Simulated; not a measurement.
Bands of ThPb

```
Th Pb
1.0
    -2.35514    2.35514    5.57977
     2.35514   -2.35514    5.57977
     2.35514    2.35514   -5.57977
Th Pb
2 2
Direct
  0.50000 0.50000 0.00000
  0.25000 0.75000 0.50000
  0.75000 0.25000 0.50000
  0.00000 0.00000 0.00000
```

Atoms are numbered in the order listed.

The conventional cell has a = 4.710 Å, b = 4.710 Å, c = 11.160 Å, α = 90.00°, β = 90.00°, γ = 90.00°. Th (atom 1) has 8 Pb at 3.33 to 3.65 Å and 4 Th at 3.65 Å as nearest neighbours. Pb (atom 3) is surrounded by 8 Th at 3.33 to 3.65 Å and 4 Pb at 3.65 Å.

Structure from Materials Project entry mp-672388 (possibly hypothetical), not relaxed further.

Spin–orbit coupling is left out, though it moves levels of the heavy atoms by tenths of an eV or more.

Theory: DFT, PBEsol, all-electron LAPW, scalar-relativistic.

The runs use a Γ-centred 12×12×12 k mesh, Fermi–Dirac smearing of 0.03 eV, basis error target 1 meV/atom, no spin polarisation.

Points in fractions of the reciprocal vectors of this cell: Γ (0, 0, 0), X (0, 0, 0.5), P (0.25, 0.25, 0.25), N (0, 0.5, 0), M (0.5, 0.5, -0.5), S (0.295, 0.705, -0.295), S0 (-0.295, 0.295, 0.295). The path joins them by straight lines in the order Γ–X–P–N–Γ–M–S–S0–Γ; legs that retrace an earlier one aren't tabulated. Energies are in eV from the Fermi level.

Problem. Metal or insulator at this level of theory?

Solution. No gap opens: metallic or semimetallic.

Problem. Tabulate bands 64 to 69, counted from the lowest band of the run, along the path.

Solution. 
```tsv
k (1/Å)	point	band 64	band 65	band 66	band 67	band 68	band 69
0.00	Γ	-1.00	-0.40	-0.40	-0.28	0.38	0.60
0.24		-1.58	-0.36	0.02	0.26	0.36	0.45
0.47		-1.79	0.06	0.07	0.11	0.65	0.81
0.71		-1.86	-0.25	-0.09	0.02	0.69	0.94
0.94	X	-1.86	-0.15	-0.15	0.32	0.32	1.33
1.01		-1.84	-0.25	-0.25	0.42	0.42	1.31
1.08		-1.78	-0.41	-0.41	0.61	0.61	1.26
1.15		-1.72	-0.55	-0.55	0.80	0.80	1.18
1.22	P	-1.70	-0.60	-0.60	0.90	0.90	1.11
1.39		-1.25	-0.94	-0.83	0.64	0.88	1.02
1.56		-1.52	-1.18	-0.45	0.39	0.69	1.07
1.72		-2.05	-1.36	0.20	0.36	0.61	1.05
1.89	N	-2.11	-1.48	0.30	0.41	0.91	0.98
2.07		-1.75	-1.34	0.11	0.39	0.42	0.68
2.25		-1.17	-0.99	-0.37	-0.13	0.47	0.51
2.43		-1.05	-0.64	-0.58	0.11	0.39	0.52
2.62	Γ	-1.00	-0.40	-0.40	-0.28	0.38	0.60
2.76		-1.03	-0.54	-0.54	-0.03	0.20	0.66
2.90		-0.93	-0.70	-0.70	-0.65	0.66	0.66
3.04		-1.08	-0.62	-0.44	-0.44	0.49	0.49
3.18	M	-1.16	-0.22	-0.22	0.19	0.19	0.31
3.32		-1.27	-0.28	-0.27	-0.23	0.01	0.38
3.45		-1.44	-0.91	-0.47	-0.29	-0.16	0.59
3.59		-1.53	-0.96	-0.89	-0.22	0.12	0.86
3.73	S	-1.49	-1.17	-0.55	-0.09	0.41	1.04
3.88		-1.89	-1.35	0.07	0.16	0.67	0.90
4.03		-2.11	-1.48	0.30	0.41	0.91	0.98
4.19		-1.89	-1.35	0.07	0.16	0.67	0.90
4.34	S0	-1.49	-1.17	-0.55	-0.09	0.41	1.04
4.53		-1.26	-1.24	0.01	0.13	0.18	0.69
4.73		-1.19	-0.99	-0.08	-0.02	0.33	0.36
4.93		-1.15	-0.62	-0.60	0.25	0.47	0.48
5.12	Γ	-1.00	-0.40	-0.40	-0.28	0.38	0.60
```

Time and hardware: a run of the calculation behind this (4 atoms in its input) took 5.1 min of wall time on one thread (processor not recorded). The program was a development build.
